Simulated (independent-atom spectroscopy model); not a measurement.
Simulated microprobe data: single-scattering Monte Carlo (8000 tracks, Dirac elastic cross sections, Joy-Luo stopping), k-ratios against notional pure-element standards, absorption on the way out, no fluorescence or Coster-Kronig feeding. H to Be give no line.

Q: At 20 keV and take-off angle 40° a compound of density 7.284 g/cm³ gives the k-ratios Zr Lα 0.666, Ni Kα 0.257. It holds only these elements. What is its simplest formula?

A: The composition follows by iterating the matrix correction: Zr₂Ni, with mass fractions Zr 75.7 %, Ni 24.3 %. The matrix corrections, mass fraction over k-ratio, are Zr 1.14, Ni 0.95; the escaping fractions of the generated X-rays are Zr 0.66, Ni 0.95.

Run: 1.0 s of CPU time on 1 thread of Intel(R) Xeon(R) Processor @ 2.60GHz (shared host), peak memory 0.87 GiB. The time includes the standards where they had not yet been cached.
